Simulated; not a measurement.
# Computed properties of Ge2Sb2Te5

Ge2Sb2Te5:
```yaml
crystal:
  lattice:
    - [4.23068, 0.00000, 0.00000]
    - [-2.11534, 3.66387, 0.00000]
    - [0.00000, 0.00000, 17.78396]
  atoms:
    - { symbol: Te, position: [0.00000, 0.00000, 0.99558] }
    - { symbol: Sb, position: [0.33333, 0.66667, 0.09379] }
    - { symbol: Te, position: [0.66667, 0.33333, 0.20441] }
    - { symbol: Sb, position: [0.00000, 0.00000, 0.31967] }
    - { symbol: Te, position: [0.33333, 0.66667, 0.41560] }
    - { symbol: Te, position: [0.66667, 0.33333, 0.58599] }
    - { symbol: Ge, position: [0.00000, 0.00000, 0.66418] }
    - { symbol: Te, position: [0.33333, 0.66667, 0.79125] }
    - { symbol: Ge, position: [0.66667, 0.33333, 0.87071] }
```

Space group P3m1 (No. 156); conventional cell a = b = 4.231 Å, c = 17.784 Å, α = β = 90.00°, γ = 120.00°.

Method: r²SCAN+D4 (plane waves, PAW). Geometry: relaxed at this level of theory. Other levels are named where they apply.

**Cell and energy**

- Volume per atom = 30.63 Å³
- Density = 6.19 g/cm³
- Formation energy from the elements (no fitted shifts) = -8.0 kJ/mol of atoms

**Electronic structure**

- Band gap = 0.25 eV (smallest direct gap 0.26 eV)
- Valence-band maximum = on the K–Γ line, very close to Γ but not at it
- Conduction-band minimum = on the K–Γ line, 94 % of the way from K (6 equivalent valleys)
- Hole effective mass = 0.58, 2.7, 15 mₑ (principal values)
- HSE06 gap on the r²SCAN+D4 cell = 0.37 eV
- Gap with spin–orbit coupling = about 0.04 eV on the mesh and path

The start of the workflow was typed in or built on a structure type; neither database checked (COD, Materials Project) lists it. It is not the phase usual at ambient conditions (space group No. 164). The r²SCAN+D4 relaxation kept the symmetry of its start; whether a distortion lowers the energy is not shown. The references are the lowest solids computed at this level, not always the standard phases. Scalar-relativistic: spin–orbit coupling is off unless named, which matters more the heavier the elements.

Potentials: the later of the program's two PAW sets.
